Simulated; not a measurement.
Input and command of a plane-wave DFT calculation:

```yaml
crystal:
  lattice:
    - [0.0, 2.609352102, 2.609352102]
    - [2.609352102, 0.0, 2.609352102]
    - [2.609352102, 2.609352102, 0.0]
  atoms:
    - { symbol: Co, position: [0.5, 0.5, 0.5], spin: 1.85 }
    - { symbol: Co, position: [0.25, 0.25, 0.25], spin: 1.46 }
    - { symbol: Co, position: [0.75, 0.75, 0.75], spin: 1.46 }
    - { symbol: H, position: [0.0, 0.0, 0.0] }
basis:
  ecutwfc: 420
kpoints:
  mp_grid: { grid: [6, 6, 6] }
hamiltonian:
  xc: pbe
scf:
  occupations: { method: gaussian, width: 0.1 }
  lower_state_search: "off"
output:
  forces: true
  stress: true
  eigenvalues: true
  populations: true
magnetization:
  spin_polarized: true
relax:
  adjacent_minimum: "off"
  f_tol: 0.04
  max_steps: 70
  cell: { stress_tol: 0.4 }
```

```bash
dft run input.yaml --threads 1 --pin off --max-ram 2560MiB --backend cpu --events-out ev --progress --plain --runs-dir out
```

Processor: Arm Neoverse V2, 1 thread, on a host shared with other jobs.

**Question.** How long does it run, and how much memory does it take?

**Answer.** About 14 s on 1 thread of Arm Neoverse V2, on a shared host, peak memory 0.32 GiB. It solves 35 bands at 16 k points (the mesh reduced by the symmetry that the task leaves, which can be less than the crystal's) with about 725 plane waves (on the last cell), in 63 SCF iterations over 5 ionic steps.
